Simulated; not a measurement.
According to r²SCAN (plane waves, PAW), SiO₂ in the orthorhombic phase (C222_1; Si on 8c, O on 8c, O on 4b, O on 4a) relaxes to a = 4.931 Å, b = 8.821 Å, c = 8.205 Å. Si has 4 nearest neighbours from 1.60 Å (tetrahedral); O on 8c has 2 nearest neighbours from 1.61 Å (bent); O on 4b has 2 nearest neighbours from 1.60 Å (linear); O on 4a has 2 nearest neighbours from 1.61 Å (bent). Its formation energy from the elements is -2.99 eV/atom, with no fitted shifts.

The Kohn–Sham gap is 6.33 eV (smallest direct gap 6.33 eV). The screened hybrid HSE06 puts the gap at 7.49 eV. Electrons at the band edge weigh 0.55 mₑ (isotropic).

The bulk modulus is 18.9 GPa. Bader charges are Si +3.37, O -1.69 to -1.68 e.

The first step of the workflow began from a Materials Project structure, measured or hypothetical; the Crystallography Open Database files this formula in space group No. 20, but the cells were not matched. It is not the phase usual at ambient conditions (space group No. 92, 152, 154). The cell was relaxed with r²SCAN under the symmetry of its start; its stability against distortions is not shown here. The references are the lowest solids computed at this level, not always the standard phases (solids in place of the gases).

Potentials: the later of the program's two PAW sets.
